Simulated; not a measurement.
BAs: tetragonal, a = 5.8890 Å, b = 5.8890 Å, c = 3.3896 Å, α = 90.00°, β = 90.00°, γ = 90.00°.

Task: Give the spacings of the planes (2 3 -1) and (1 3 -1) and the angle between them.

Result: d(2 3 -1) = 1.471 Å, d(1 3 -1) = 1.632 Å, angle between normals 13.9°; both lie in the zone [013].

Task: Compute d for (100) and (-1 -2 3) and their interplanar angle.

Result: d(100) = 5.889 Å, d(-1 -2 3) = 1.038 Å, angle between normals 100.2°; both lie in the zone [0 -3 -2].

Task: Compute d for (-2 1 1) and (120) and their interplanar angle.

Result: d(-2 1 1) = 2.080 Å, d(120) = 2.634 Å, angle between normals 90.0°; both lie in the zone [-2 1 -5].

The structure was relaxed: PBE, not spin-polarised, no dispersion term. These elements were put into this structure type; it need not be a real phase. (spglib and pymatgen; tolerance 0.01 Å.)
